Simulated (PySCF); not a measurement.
BF2+ cation (charge +1, singlet, linear; SMILES F[B+]F): values from several kinds of calculation

**Molecular properties.** Highest occupied level: -22.33 eV (B3LYP/def2-TZVPD, PySCF) [1]. Highest occupied level: -20.53 eV (PBE/def2-TZVPD, PySCF) [1]. Highest occupied level: -20.56 eV (PBE/def2-TZVPD, PySCF) [2]. Highest occupied level: -22.69 eV (PBE0/def2-TZVPD, PySCF) [2]. Mean static polarisability: 10.5 bohr³ (B3LYP/def2-TZVPD, PySCF) [1]. Mean static polarisability: 11.0 bohr³ (PBE/def2-TZVPD, PySCF) [1]. Mean static polarisability: 10.9 bohr³ (PBE/def2-TZVPD, PySCF) [2]. Mean static polarisability: 10.3 bohr³ (PBE0/def2-TZVPD, PySCF) [2]. Orbital gap: 13.45 eV (B3LYP/def2-TZVPD, PySCF) [1]. Orbital gap: 11.10 eV (PBE/def2-TZVPD, PySCF) [2]. Orbital gap: 11.01 eV (PBE/def2-TZVPD, PySCF) [1]. Orbital gap: 14.31 eV (PBE0/def2-TZVPD, PySCF) [2].

[1] gas phase, geometry ωB97X-D3(BJ)/def2-TZVP. [2] gas phase, geometry PBE0-D3(BJ)/def2-TZVP.

Levels differ between rows, so values are not all on one footing.
